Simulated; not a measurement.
AlB2 (space group P6/mmm)

```xyz
3
Lattice="2.9978 0.0000 0.0000 -1.4989 2.5962 0.0000 0.0000 0.0000 3.2636" Properties=species:S:1:pos:R:3 pbc="T T T"
Al     0.0000     0.0000     0.0000
B      1.4989     0.8654     1.6318
B      0.0000     1.7308     1.6318
```

E(V) scan at fixed shape, V₀ the volume above. Symmetry pins the atoms to their sites.

Method: PBEsol (plane waves to 420 eV, PAW, scalar-relativistic). k mesh 18×18×14 (Γ-centred), Fermi-Dirac smearing 0.05 eV. Compression counts positive. AlB2 was relaxed with its symmetry unable to fall. The PAW data are the program's earlier set.

At one point of the scan the stress tensor (GPa) is:

```
   -9.2      0.0      0.0
    0.0     -9.2      0.0
    0.0      0.0     -5.5
```

Problem. Which point is it?
A. V/V₀ = 1.030
B. V/V₀ = 1.060
C. V/V₀ = 1.015
D. V/V₀ = 1.045

Solution. D, V/V₀ = 1.045

(Under strain, the slope of the energy per volume gives the stress and its curvature an elastic modulus.)
